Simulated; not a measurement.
## Relaxing manganese (diamond)

The calculation used DFT, PBE, plane waves (420 eV) with PAW, scalar-relativistic.

k-point mesh 11×11×11, Fermi-Dirac smearing 0.1 eV, no spin polarisation. Cell and atoms relax.

Starting structure:

```cif
data_structure
_symmetry_space_group_name_H-M 'P 1'
_symmetry_Int_Tables_number 1
_cell_length_a 3.5533
_cell_length_b 3.5533
_cell_length_c 3.5533
_cell_angle_alpha 60.000
_cell_angle_beta 60.000
_cell_angle_gamma 60.000
_cell_volume 31.72
loop_
_atom_site_label
_atom_site_type_symbol
_atom_site_fract_x
_atom_site_fract_y
_atom_site_fract_z
_atom_site_occupancy
Mn1 Mn 0.12500 0.12500 0.12500 1
Mn2 Mn 0.87500 0.87500 0.87500 1
```

The pressure at the start is -5.8 GPa. By how much does the volume change?

From 15.86 to 15.18 Å³ per atom, -4.3 %. 

How much energy does the relaxation gain?

12.7 meV per atom.

Path of the relaxation (the plane waves are chosen anew near the end, which can shift the energy a little):

| step | E − E(final) (meV/atom) | V (Å³/atom) | P (GPa) | max force (eV/Å) |
| --- | --- | --- | --- | --- |
| 0 | 12.74 | 15.862 | -5.78 | 0.000 |
| 1 | 1.76 | 15.434 | -2.30 | 0.000 |
| 2 | -0.11 | 15.163 | 0.18 | 0.000 |
| 3 | -0.12 | 15.182 | 0.00 | 0.000 |
| 4 | 0.00 | 15.182 | 0.00 | 0.000 |

Spin polarisation is off here; a magnetic state may lie lower.

Cost: the PBE relaxation behind this (2 atoms in its input) took 14 s on one thread (processor not recorded). The program was a development build.
